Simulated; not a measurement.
A starting guess for KC$_{8}$:

```yaml
crystal:
  lattice:
    - [4.94000, 0.00000, 0.00000]
    - [-2.47000, 4.27817, 0.00000]
    - [0.00000, 0.00000, 5.27878]
  atoms:
    - { symbol: C, position: [0.16667, 0.33333, 0.00000] }
    - { symbol: C, position: [0.16667, 0.83333, 0.00000] }
    - { symbol: C, position: [0.66667, 0.33333, 0.00000] }
    - { symbol: C, position: [0.66667, 0.83333, 0.00000] }
    - { symbol: C, position: [0.33333, 0.16667, 0.00000] }
    - { symbol: C, position: [0.33333, 0.66667, 0.00000] }
    - { symbol: C, position: [0.83333, 0.16667, 0.00000] }
    - { symbol: C, position: [0.83333, 0.66667, 0.00000] }
    - { symbol: K, position: [0.00000, 0.00000, 0.50000] }
```

What pressure and largest force component does r²SCAN+D4 (plane waves, PAW) find here?

1.3 GPa and 0.07 eV/Å.

Cell and atoms are relaxed under the start's symmetry. What changes?

The volume grows by 0.5 % and the energy changes by 0 meV/atom; space group P6/mmm. Structure at the end of this first relaxation, on a coarse k-mesh:
```yaml
crystal:
  lattice:
    - [4.95267, 0.00000, 0.00000]
    - [-2.47633, 4.28913, 0.00000]
    - [0.00000, 0.00000, 5.27632]
  atoms:
    - { symbol: C, position: [0.16680, 0.33359, 0.00000] }
    - { symbol: C, position: [0.16680, 0.83320, 0.00000] }
    - { symbol: C, position: [0.66667, 0.33333, 0.00000] }
    - { symbol: C, position: [0.66641, 0.83320, 0.00000] }
    - { symbol: C, position: [0.33359, 0.16680, 0.00000] }
    - { symbol: C, position: [0.33333, 0.66667, 0.00000] }
    - { symbol: C, position: [0.83320, 0.16680, 0.00000] }
    - { symbol: C, position: [0.83320, 0.66641, 0.00000] }
    - { symbol: K, position: [0.00000, 0.00000, 0.50000] }
```

The cell is a constructed one: graphite intercalated with K, one K for four graphite cells, with the carbon layers and the K layers each stacked straight above one another. Real KC$_{8}$ is a well-known compound whose K layers are staggered from gallery to gallery, so this cell is a simplified stacking of it. The r²SCAN+D4 relaxation kept the symmetry of its start; its stability against distortions is not shown here.

Potentials: the later of the program's two PAW sets.
